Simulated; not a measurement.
# AcP in the rocksalt structure

Method: PBEsol, scalar-relativistic; no spin polarisation; PAW, 600 eV, 10×10×10 k-mesh, Gaussian smearing of 0.05 eV; PAW files: the program's generated set soft_2.

```cif
data_structure
_symmetry_space_group_name_H-M 'Fm-3m'
_symmetry_Int_Tables_number 225
_cell_length_a 6.2232
_cell_length_b 6.2232
_cell_length_c 6.2232
_cell_angle_alpha 90.000
_cell_angle_beta 90.000
_cell_angle_gamma 90.000
_cell_volume 241.02
loop_
_atom_site_label
_atom_site_type_symbol
_atom_site_symmetry_multiplicity
_atom_site_Wyckoff_symbol
_atom_site_fract_x
_atom_site_fract_y
_atom_site_fract_z
_atom_site_occupancy
Ac1 Ac 4 b 0.50000 0.00000 0.00000 1
P1 P 4 a 0.00000 0.00000 0.00000 1
```

The start was a prototype's sites filled with these elements, not a measured cell.

Task: Which orbitals carry the states at the Fermi level, and how many states are there?

Result: The filled and empty bands only just touch, so this is a zero-gap or semimetallic case rather than a good metal. Within 0.1 eV of it: P 3p 66 %, Ac 5f 16 %, Ac 6d 15 % (shares among the projected shells). The Fermi level sits on a steep edge: the density of states is 0.3, 0.0 and 0.0 states/eV per cell at −0.1, 0 and +0.1 eV.

Density of states (tetrahedra, averaged over 0.4 eV; states/eV per cell of 2 atoms; energy in eV from the Fermi level; projections on Löwdin-orthogonalised atomic orbitals, summed over sites):

```csv
E,total,P 3p,Ac 6d,Ac 5f,P 3s,Ac 7s
-7.65,0.68,0.00,0.06,0.05,0.48,0.02
-7.25,0.00,0.00,0.00,0.00,0.00,0.00
-6.85,0.00,0.00,0.00,0.00,0.00,0.00
-6.45,0.00,0.00,0.00,0.00,0.00,0.00
-6.05,0.00,0.00,0.00,0.00,0.00,0.00
-5.65,0.00,0.00,0.00,0.00,0.00,0.00
-5.25,0.00,0.00,0.00,0.00,0.00,0.00
-4.85,0.00,0.00,0.00,0.00,0.00,0.00
-4.45,0.00,0.00,0.00,0.00,0.00,0.00
-4.05,0.00,0.00,0.00,0.00,0.00,0.00
-3.65,0.00,0.00,0.00,0.00,0.00,0.00
-3.25,0.07,0.03,0.02,0.00,0.00,0.01
-2.85,0.59,0.28,0.17,0.01,0.01,0.09
-2.45,1.43,0.73,0.36,0.07,0.02,0.20
-2.05,1.47,0.80,0.32,0.09,0.02,0.19
-1.65,1.33,0.77,0.36,0.06,0.01,0.08
-1.25,3.38,2.08,1.04,0.12,0.03,0.04
-0.85,4.54,2.84,1.22,0.18,0.03,0.01
-0.45,1.96,1.24,0.44,0.19,0.01,0.00
-0.05,0.25,0.17,0.03,0.04,0.00,0.00
0.35,0.16,0.03,0.11,0.01,0.00,0.00
0.75,0.38,0.07,0.26,0.04,0.00,0.00
1.15,0.57,0.08,0.40,0.08,0.00,0.00
1.55,0.79,0.10,0.54,0.13,0.00,0.01
1.95,1.10,0.11,0.71,0.21,0.01,0.02
2.35,1.22,0.11,0.77,0.26,0.01,0.03
2.75,1.15,0.07,0.71,0.27,0.00,0.03
```

Formal charges Ac³⁺, P³⁻ balance and leave closed shells on every ion, yet the run finds no gap: the anions' valence bands overlap the cations' empty bands by 0.1 eV on the mesh. Semilocal functionals make gaps too small, by up to about 1 eV in such compounds, so the real crystal may have a narrow gap or be a semimetal.

No spin–orbit coupling, a notable omission for heavy elements.

Run time: a run of the PBEsol single point behind this (2 atoms in its input) took 5.5 s (wall time) on 4 threads (processor not recorded). The program was a development build.
